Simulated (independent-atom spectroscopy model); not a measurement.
Cs₂WO₂F₄: ion backscattering

Material: Cs₂WO₂F₄, density 5.427 g/cm³ (from a DFT-relaxed cell). Calculated for a thin film: kinematic factor at the mean atomic weight, Rutherford cross section in the laboratory frame with L'Ecuyer screening, area = atoms × cross section. Energy loss, isotope splitting and nuclear resonances are left out, resolution is ideal, and atoms about as light as the ion give no peak.

Conditions: 2 MeV ⁷Li ions, scattering angle 120°.

```
energy (keV)  assignment  relative intensity  kinematic factor  cross section (b/sr)
         481           O                 1.7            0.2407                 0.259
         621           F                 4.6            0.3104                 0.354
        1707          Cs               100.0            0.8534                  15.4
        1784           W                90.0            0.8918                  27.7
```
